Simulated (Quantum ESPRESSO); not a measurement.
## Quadrupole interaction in Na3GaF6

```
GaNa3F6
1.0
    0.00000     4.09724     4.09724
    4.09724     0.00000     4.09724
    4.09724     4.09724     0.00000
Na Ga F
3 1 6
Direct
  0.75000   0.75000   0.75000
  0.25000   0.25000   0.25000
  0.50000   0.50000   0.50000
  0.00000   0.00000   0.00000
  0.76702   0.23298   0.23298
  0.23298   0.76702   0.76702
  0.23298   0.76702   0.23298
  0.76702   0.23298   0.76702
  0.23298   0.23298   0.76702
  0.76702   0.76702   0.23298
```
The cell comes from the Materials Project (a computed structure). It is Na3GaF6 in Fm-3m; whether this form has been observed was not checked. Stability against distortions was not tested.

Computed: field gradients by a PBE PAW density (pw.x of a modified build of Quantum ESPRESSO, JTH datasets) with the all-electron reconstruction of Petrilli and co-workers, 30 Ha, k-mesh 5×5×5 through Γ.

| site | site symmetry | Vzz (a.u.) | η_Q | ∣C_Q∣ (MHz) |
|---|---|---|---|---|
| Na1 (atoms 1, 2) | -43m | 0 | – | 0 (²³Na) |
| Na2 (atom 3) | m-3m | 0 | – | 0 (²³Na) |
| Ga (atom 4) | m-3m | 0 | – | 0 (⁶⁹Ga) |
| F (atoms 5, 6, 7, 8, 9, 10) | 4mm | 0.804 | 0.00 | – |

Quadrupole moments taken as inputs (sizes, barn, from the tables of PySCF and pymatgen): ²³Na 0.104, ⁶⁹Ga 0.171.

Convention: |Vzz| is the largest principal value, η_Q = (Vxx − Vyy)/Vzz, |C_Q| = |eQVzz/h|. Cores are frozen. Against all-electron runs on small test molecules, this scheme's |Vzz| missed by −6 to +4 % (−29 % in KF) on F.
